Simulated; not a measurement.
# Energy ranking of AlN2F structures

Computed with an electronic-structure code, DFT PBE, scalar-relativistic, plane waves, PAW. All cells share a 420 eV cutoff and Γ-centred k meshes spaced at most about 0.3 Å⁻¹ (about 0.25 or finer for metals, 2π included). No spin polarisation.

Formation energies are uncorrected and refer to the elements' standard structures at the same level (F₂, N₂ as molecules).

These are static total energies at zero pressure. Larger cells and other orderings weren't all tried, so the list isn't exhaustive. Kohn–Sham gaps at this level usually fall short of measured ones. A magnetic state wasn't ruled out in cells without spin, among them Imma, Pmmm.

Invented guesses were relaxed alike, and ends that match in structure were merged. ΔE counts from the first row. Coordination counts F or N atoms around Al (for each partner element, those within 1.25 times its shortest distance or 1.15 times the sum of covalent radii, where it is the nearest in units of that sum or under 1.3). The ends were matched against large subsets of the Crystallography Open Database and the Materials Project, so a missing match doesn't prove that a structure is unreported.

| # | reached from | type and space group | atoms | Å³/atom | coordination | ΔE (meV/atom) | gap on mesh (eV) | in databases |
| --- | --- | --- | --- | --- | --- | --- | --- | --- |
| 1 | SbO2F type (C2/c), changed on relaxing | Imma (No. 74) | 8 | 10.1 | Al 6 | 0 | 0.00 | no match |
| 2 | a cell proposed by chemical analogy, changed on relaxing | Pmmm (No. 47) | 4 | 11.1 | Al 6 | 50 | 0.00 | no match |
| 3 | VO2F type (Cc) | Cc (No. 9) | 8 | 11.5 | Al 6 | 335 | 0.54 | no match |

The lowest: Space group Imma (No. 74), orthorhombic, a = 5.486 Å, b = 6.131 Å, c = 4.816 Å. Al has 2 F at 1.83 Å and 4 N at 2.04 Å; N is surrounded by 1 N at 1.26 Å and 2 Al at 2.04 Å; F has 2 Al at 1.83 Å. Its energy over the elements is −1.22 eV/atom. A negative formation energy is needed for stability but isn't enough: competing phases decide. An observed structure of this formula, if there is one, may be missing.

```yaml
crystal:
  lattice:
    - [-2.74283, 3.06558, 2.40805]
    - [2.74283, -3.06558, 2.40805]
    - [2.74283, 3.06558, -2.40805]
  atoms:
    - { symbol: Al, position: [0.00000, 0.00000, 0.00000] }
    - { symbol: Al, position: [0.50000, 0.00000, 0.50000] }
    - { symbol: N, position: [0.89765, 0.50000, 0.89765] }
    - { symbol: N, position: [0.10235, 0.00000, 0.60235] }
    - { symbol: N, position: [0.89765, 0.00000, 0.39765] }
    - { symbol: N, position: [0.10235, 0.50000, 0.10235] }
    - { symbol: F, position: [0.45798, 0.20798, 0.25000] }
    - { symbol: F, position: [0.54202, 0.79202, 0.75000] }
```

The second: Space group Pmmm (No. 47), orthorhombic, a = 3.095 Å, b = 3.759 Å, c = 3.806 Å. Al is surrounded by 2 F at 1.88 Å and 4 N at 2.01 Å; N has 1 N at 1.25 Å and 2 Al at 2.01 Å; F is surrounded by 2 Al at 1.88 Å. Counting F or N atoms around Al, the first and the second both have Al 6. The first and the second both hold N–N pairs. Cells relaxed within their symmetry can be saddle points. Some types were kept out of the candidates beforehand, so the set may lack a known form.
